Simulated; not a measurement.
CH3I on a (001) slab of BN (P6_3/mmc (No. 194)), 2 planes, outer planes BN (top) and BN (bottom), 1 a cell of 49.0 Å², relaxed and still whole (its atoms last):

```xyz
41
Lattice="7.5193 0.0000 0.0000 -3.7597 6.5119 0.0000 0.0000 0.0000 23.8320" Properties=species:S:1:pos:R:3 pbc="T T T"
B     1.2532    0.7235    8.0000
B     0.0000    2.8942    8.0000
B    -1.2532    5.0648    8.0000
B     3.7597    0.7235    8.0000
B     2.5064    2.8942    8.0000
B     1.2532    5.0648    8.0000
B     6.2661    0.7235    8.0000
B     5.0129    2.8942    8.0000
B     3.7597    5.0648    8.0000
N     0.0000    1.4471    8.0000
N    -1.2532    3.6177    8.0000
N    -2.5064    5.7884    8.0000
N     2.5064    1.4471    8.0000
N     1.2532    3.6177    8.0000
N     0.0000    5.7884    8.0000
N     5.0129    1.4471    8.0000
N     3.7597    3.6177    8.0000
N     2.5064    5.7884    8.0000
B     0.0063    1.4886   11.3483
B    -1.2467    3.6570   11.3518
B    -2.5005    5.8279   11.3579
B     2.5114    1.4883   11.3546
B     1.2583    3.6574   11.3471
B     0.0056    5.8271   11.3444
B     5.0183    1.4878   11.3528
B     3.7647    3.6567   11.3566
B     2.5117    5.8275   11.3428
N     1.2588    0.7632   11.3596
N     0.0054    2.9336   11.3378
N    -1.2474    5.1046   11.3542
N     3.7651    0.7633   11.3583
N     2.5119    2.9340   11.3489
N     1.2589    5.1054   11.3362
N     6.2716    0.7635   11.3523
N     5.0185    2.9341   11.3592
N     3.7649    5.1047   11.3591
C     5.0539   -0.3523   14.7584
I     4.5980   -2.4378   15.0342
H     5.1484    0.0988   15.7479
H     5.9920   -0.2984   14.2026
H     4.2332    0.0898   14.1914
```

Theory: DFT PBE+D3(BJ), scalar-relativistic, plane waves, PAW. Plane waves to 420 eV, a k mesh through Γ of 3×3×1 on the computed 41-atom cell and Gaussian smearing (0.05 eV); no spin polarisation. A dipole correction removes the field between periodic images along c.

It binds with 0.31 eV a molecule against the clean slab and the free molecule (no zero-point or thermal terms); its shortest contact is H–B 2.90 Å. Take first-order desorption with no barrier to adsorption, no reaction on the face and an assumed prefactor of 10^13 s⁻¹.

Problem. How long does a molecule stay at 300 K?

Solution. τ = ν⁻¹·exp(E/k_BT) with k_BT = 0.0259 eV: E/k_BT = 12.0, so τ ≈ 2×10^-8 s. At about one hit a site a second (10⁻⁶ mbar) the coverage is near τ × 1 s⁻¹, so a layer needs roughly 6×10^1 mbar.

Problem. Where does its peak lie in a desorption experiment heated at 5 K/s?

Solution. The peak obeys E/(k_B·T_p²) = (ν/β)·exp(−E/k_BT_p). Solving gives T_p ≈ 121 K (E/k_BT_p = 29.7). An error of 0.1 eV in E moves it by about 39 K, and larger molecules have larger prefactors, which lowers it.

Problem. Is this physisorption or chemisorption?

Solution. The tightest contact, I–B 3.73 Å, is 1.67 times the sum of covalent radii, and deformation and lateral interaction add up to -0.02 eV; under 0.01 e cross the plane between them. This is physisorption.

The clean reference is an ideal cut relaxed in this small cell. 

Wall-clock times, where recorded: PBE+D3(BJ) cell relaxation (4 atoms), 2.4 s; PBE+D3(BJ) single point (3 runs, 5 to 41 atoms), 4.3 to 36 s each; PBE+D3(BJ) relaxation (5 runs, 5 to 41 atoms), 12 s to 14 min each. They ran on 4 threads of Arm Neoverse V1 or Arm Neoverse V2. Launch command of the longest: `dft run input.yaml --threads 4 --pin off --max-ram 10240MiB --backend cpu --events-out ev --progress --plain --runs-dir out`. This isn't a like-for-like benchmark. The hosts were shared, so the times are rough. The program was a development build.
